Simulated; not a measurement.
Clean, relaxed (100) surface of InP, space group Fm-3m (No. 225) (top face towards +c; atoms held fixed, by place in the list: 1, 2):

```yaml
crystal:
  lattice:
    - [3.86019, 0.00000, 0.00000]
    - [0.00000, 3.86019, 0.00000]
    - [0.00000, 0.00000, 22.45913]
  atoms:
    - { symbol: In, position: [0.50000, 0.50000, 0.37847] }
    - { symbol: P, position: [0.00000, 0.00000, 0.37847] }
    - { symbol: In, position: [0.00000, 0.00000, 0.50047] }
    - { symbol: P, position: [0.50000, 0.50000, 0.49804] }
    - { symbol: In, position: [0.50000, 0.50000, 0.61633] }
    - { symbol: P, position: [0.00000, 0.00000, 0.62316] }
```

Computed with DFT PBEsol, scalar-relativistic, plane waves, PAW. Settings: cutoff 420 eV, Γ-centred mesh 8×8×1 on the computed 6-atom cell, Gaussian smearing of 0.10 eV; no spin polarisation. A dipole correction removes the field between periodic images along c.

CH is adsorbed on the top face, one adsorbate per 14.9 Å², and relaxed from 3 starting sites (fractions of a and b). E_ads counts from the clean slab and the free adsorbate (spin-polarised where it has unpaired electrons); negative means bound. Heights count from the highest slab atom after relaxation. Δφ is the top face's. Δp counts per cell along +c. Bonded neighbours lie within 1.25 times the sum of covalent radii (1.35 for H) and, on that scale, within 12 % of the closest. With the adsorbate the cell is lengthened along c to keep the vacuum.

```json
{"start": "top (P) at (0.00, 0.00)", "ends at": "(0.00, 0.00), 1 bonded neighbour (P), largest slab move 1.2 Å", "E_ads (eV)": "-4.38", "height (Å)": "1.58", "shortest contact": "C–P 1.58 Å", "Δφ (eV)": "-1.06", "Δp (e·Å)": "+0.056", "whole?": "yes"}
{"start": "hollow (P-P) at (0.00, 0.50)", "ends at": "(0.00, 0.50), 4 bonded neighbours (In and P), largest slab move 0.6 Å", "E_ads (eV)": "-4.71", "height (Å)": "0.71", "shortest contact": "C–P 2.06 Å", "Δφ (eV)": "-1.57", "Δp (e·Å)": "+0.089", "whole?": "yes"}
{"start": "bridge (In-P) at (0.75, 0.25)", "ends at": "(0.84, 0.16), 2 bonded neighbours (In and P)", "E_ads (eV)": "-4.98", "height (Å)": "1.06", "shortest contact": "C–P 1.71 Å", "Δφ (eV)": "-1.69", "Δp (e·Å)": "+0.094", "whole?": "yes"}
```

Among the sites tried, the lowest end comes from the bridge (In-P) at (0.75, 0.25) start; other sites may lie lower.

Each end is the local minimum or symmetric point that its start leads to. Where slab atoms move by over 1 Å the face has restacked or been rebuilt, which that row's energy includes. The slab is only 5.5 Å thick, so the energies aren't converged with thickness.

For at least one of the starts the bottom face's work function also shifts by over 0.1 eV: the slab is too thin to screen the adsorbate, so the work functions aren't converged with thickness.

The adsorbed runs have no spin polarisation, so weakly bound open-shell ends lie too high.

The reference crystal is the rock-salt form of InP, which isn't its usual structure.

Wall time of the runs, where recorded: PBEsol cell relaxation (2 atoms), 14 s on 2 threads; PBEsol relaxation (5 runs, 2 to 8 atoms), 31 s to 3.2 min each on 1 to 2 threads. They ran on various Arm Neoverse and Intel Xeon processors (where recorded). Launch command of the longest: `dft run input.yaml --threads 2 --pin off --max-ram 5120MiB --backend cpu --events-out ev --progress --plain --runs-dir out`. Each time covers all that its run computed. Some hosts were shared, so the times are rough. The program was a development build.
